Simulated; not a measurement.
NbIr:
Space group P4/mmm (No. 123); a = b = 2.823 Å, c = 3.837 Å, α = β = γ = 90.00°

| atom | site | symmetry | x | y | z |
|---|---|---|---|---|---|
| Nb | 1d | 4/mmm | 0.5000 | 0.5000 | 0.5000 |
| Ir | 1a | 4/mmm | 0.0000 | 0.0000 | 0.0000 |

Relaxed with LDA.

Q: Which orbitals make up the states near the Fermi level in LDA (plane waves, PAW)?

A: Within 0.5 eV of the Fermi level: Nb 4d 57 %, Ir 5d 31 %. Projections are on Löwdin-orthogonalised atomic valence shells; empty p or d shells of many metals are not among them.

Q: Tabulate the density of states.

A: States/eV per cell of 2 atoms, in 0.25 eV bins, energy from the Fermi level.

| E (eV) | total | Ir 5d | Nb 4d | Ir 6s |
|---|---|---|---|---|
| -7.85 | 0.12 | 0.00 | 0.00 | 0.04 |
| -7.60 | 0.14 | 0.00 | 0.01 | 0.06 |
| -7.35 | 0.17 | 0.01 | 0.01 | 0.07 |
| -7.10 | 0.21 | 0.01 | 0.01 | 0.09 |
| -6.85 | 0.26 | 0.02 | 0.02 | 0.11 |
| -6.60 | 0.37 | 0.05 | 0.04 | 0.16 |
| -6.35 | 0.80 | 0.18 | 0.20 | 0.28 |
| -6.10 | 0.96 | 0.25 | 0.28 | 0.28 |
| -5.85 | 1.07 | 0.36 | 0.34 | 0.23 |
| -5.60 | 1.43 | 0.58 | 0.46 | 0.23 |
| -5.35 | 2.09 | 1.02 | 0.66 | 0.22 |
| -5.10 | 2.54 | 1.38 | 0.79 | 0.18 |
| -4.85 | 2.96 | 1.81 | 0.81 | 0.10 |
| -4.60 | 2.89 | 1.81 | 0.78 | 0.05 |
| -4.35 | 2.36 | 1.52 | 0.62 | 0.04 |
| -4.10 | 2.00 | 1.36 | 0.49 | 0.03 |
| -3.85 | 2.22 | 1.56 | 0.53 | 0.04 |
| -3.60 | 2.33 | 1.68 | 0.51 | 0.05 |
| -3.35 | 2.05 | 1.40 | 0.51 | 0.05 |
| -3.10 | 2.09 | 1.51 | 0.44 | 0.06 |
| -2.85 | 2.73 | 1.94 | 0.57 | 0.11 |
| -2.60 | 2.48 | 1.67 | 0.60 | 0.11 |
| -2.35 | 2.46 | 1.72 | 0.55 | 0.09 |
| -2.10 | 2.98 | 2.14 | 0.65 | 0.08 |
| -1.85 | 2.41 | 1.53 | 0.66 | 0.07 |
| -1.60 | 1.70 | 0.97 | 0.54 | 0.05 |
| -1.35 | 1.69 | 0.86 | 0.62 | 0.05 |
| -1.10 | 2.11 | 0.94 | 0.93 | 0.04 |
| -0.85 | 2.38 | 0.90 | 1.22 | 0.04 |
| -0.60 | 2.44 | 0.90 | 1.30 | 0.04 |
| -0.35 | 1.95 | 0.75 | 0.99 | 0.03 |
| -0.10 | 1.61 | 0.51 | 0.89 | 0.03 |
| 0.15 | 1.57 | 0.40 | 0.97 | 0.02 |
| 0.40 | 1.30 | 0.33 | 0.82 | 0.02 |
| 0.65 | 0.93 | 0.25 | 0.59 | 0.01 |
| 0.90 | 0.77 | 0.21 | 0.49 | 0.01 |
| 1.15 | 0.72 | 0.20 | 0.46 | 0.01 |
| 1.40 | 1.56 | 0.57 | 0.89 | 0.01 |
| 1.65 | 2.87 | 0.84 | 1.86 | 0.02 |
| 1.90 | 2.12 | 0.66 | 1.31 | 0.03 |
| 2.15 | 1.99 | 0.67 | 1.15 | 0.05 |
| 2.40 | 1.99 | 0.53 | 1.27 | 0.05 |
| 2.65 | 1.65 | 0.32 | 1.18 | 0.05 |
| 2.90 | 1.71 | 0.37 | 1.09 | 0.14 |
| 3.15 | 1.43 | 0.26 | 0.96 | 0.11 |
| 3.40 | 1.42 | 0.25 | 0.97 | 0.09 |
| 3.65 | 1.59 | 0.30 | 1.10 | 0.08 |
| 3.90 | 1.82 | 0.36 | 1.28 | 0.07 |
| 4.15 | 1.99 | 0.39 | 1.43 | 0.06 |
| 4.40 | 1.66 | 0.33 | 1.15 | 0.06 |
| 4.65 | 0.96 | 0.17 | 0.60 | 0.06 |

The workflow started from a Materials Project entry (that database holds measured and hypothetical structures alike); the Crystallography Open Database files this formula in space group No. 123, but the cells were not matched. Whether it is the stable phase at ambient conditions was not checked. The LDA relaxation kept the symmetry of its start; of distortions, only those at the zone centre were tested. The run is not spin-polarised. Axis ratios of metals converge slowly with the k-mesh, so a and c are less sure than the volume. Scalar-relativistic: spin–orbit coupling is off unless named, which matters more the heavier the elements.

Potentials: the later of the program's two PAW sets.
